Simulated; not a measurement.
SnTe:
```xyz
2
Lattice="2.2047 1.2729 3.6026 -2.2047 1.2729 3.6026 0.0000 -2.5457 3.6026" Properties=species:S:1:pos:R:3 pbc="T T T"
Sn     0.0000     0.0000     2.6802
Te     0.0000     0.0000     8.1276
```

Relaxed with LDA (plane waves, PAW). Indices refer to the conventional cell of R3m, a = 4.409 Å, b = 4.409 Å, c = 10.808 Å, α = 90.00°, β = 90.00°, γ = 120.00°.

Problem. Simulate the powder diffraction pattern (Cu Kα, λ = 1.54184 Å; lines above 1 %) up to 2θ = 90°.

Solution. Simulated powder pattern, Cu Kα, λ = 1.54184 Å (kinematic, ideal powder, no thermal factors, no anomalous dispersion; the 30 strongest lines at most, above 1 %, up to 2θ = 90°):

```
2θ (°)  d (Å)  I/Imax (%)         hkl
------  -----  ----------  ----------
28.62   3.119         100  (0 1 -1 2)
40.92   2.206          38  (1 0 -1 4)
40.94   2.205          38  (1 1 -2 0)
50.68   1.801         6.7      (0006)
50.71   1.800          20  (2 0 -2 2)
59.26   1.559          12  (0 2 -2 4)
67.10   1.395          17  (1 1 -2 6)
67.13   1.394          17  (1 2 -3 2)
74.50   1.274         6.2  (0 1 -1 8)
74.54   1.273          13  (2 1 -3 4)
74.55   1.273         6.3  (3 0 -3 0)
88.70   1.103         4.1  (2 0 -2 8)
88.75   1.102         4.1  (2 2 -4 0)
```

The cell lies within 0.15 Å of space group Fm-3m (rock salt), so the lower symmetry may be a remainder of the relaxation. The LDA relaxation kept the symmetry of its start; of distortions, only those at the zone centre were tested. Scalar-relativistic: spin–orbit coupling is off unless named, which matters more the heavier the elements.

Potentials: the later of the program's two PAW sets.
